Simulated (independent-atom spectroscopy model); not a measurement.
# X-ray reflectivity of CaF₂ / SiC

Calculated: specular X-ray reflectivity by Parratt recursion with Névot-Croce roughness and Henke factors; no beam divergence or background; θ is the grazing angle of incidence, not 2θ. Photon energy 6930.3 eV; layers from the top.

```
layer  density (g/cm³)  thickness (nm)  roughness of its top (nm)
 CaF₂             3.09            50.1                        0.9
  SiC             3.21       substrate                        0.9
```

```
θ (°)  log₁₀ R
 0.07    -0.01
 0.09    -0.01
 0.11    -0.02
 0.13    -0.02
 0.15    -0.03
 0.17    -0.03
 0.19    -0.04
 0.21    -0.04
 0.23    -0.05
 0.25    -0.07
 0.27    -0.10
 0.29    -0.20
 0.31    -0.52
 0.33    -0.95
 0.35    -1.04
 0.37    -1.27
 0.39    -1.48
 0.41    -1.52
 0.43    -1.64
 0.45    -1.85
 0.47    -1.94
 0.49    -1.96
 0.51    -2.07
 0.53    -2.24
 0.55    -2.33
 0.57    -2.34
 0.59    -2.40
 0.61    -2.54
 0.63    -2.67
 0.65    -2.69
 0.67    -2.70
 0.69    -2.80
 0.71    -2.94
 0.73    -3.02
 0.75    -3.01
 0.77    -3.04
 0.79    -3.15
 0.81    -3.28
 0.83    -3.32
 0.85    -3.31
 0.87    -3.36
 0.89    -3.48
 0.91    -3.59
 0.93    -3.61
 0.95    -3.60
 0.97    -3.66
 0.99    -3.78
 1.01    -3.89
 1.03    -3.89
 1.05    -3.89
 1.07    -3.95
 1.09    -4.08
 1.11    -4.17
 1.13    -4.17
 1.15    -4.17
 1.17    -4.23
 1.19    -4.36
 1.21    -4.45
 1.23    -4.44
 1.25    -4.44
```

The reflectivity stays below one half from 0.31° on. Away from its ends the grid shows no minima deeper than 0.02 in log₁₀ R, and log₁₀ R is -4.4 at 1.25°.
